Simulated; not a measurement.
A starting guess for SnO:

```yaml
crystal:
  lattice:
    - [3.13536, 0.00000, 0.00000]
    - [-1.56768, 2.71530, 0.00000]
    - [0.00000, 0.00000, 3.05995]
  atoms:
    - { symbol: Sn, position: [0.00000, 0.00000, 0.00000] }
    - { symbol: O, position: [0.66667, 0.33333, 0.50000] }
```

Q: What pressure does plane-wave PAW PBE find here?

A: 32.8 GPa.

Q: Cell and atoms are relaxed under the start's symmetry. What changes?

A: The volume grows by 25.4 % and the energy changes by -275 meV/atom; space group P-6m2. Structure at the end of this first relaxation, on a coarse k-mesh:
```yaml
crystal:
  lattice:
    - [3.38486, 0.00000, 0.00000]
    - [-1.69243, 2.93137, 0.00000]
    - [0.00000, 0.00000, 3.29267]
  atoms:
    - { symbol: Sn, position: [0.00000, 0.00000, 0.00000] }
    - { symbol: O, position: [0.66667, 0.33333, 0.50000] }
```

A made-up cell: these elements were put on the sites of a structure type; neither database checked (COD, Materials Project) lists it. It is not the phase usual at ambient conditions (space group No. 129). The cell was relaxed with PBE under the symmetry of its start; whether a distortion lowers the energy is not shown. Spin–orbit coupling is left out wherever it is not named.

Potentials: the later of the program's two PAW sets.
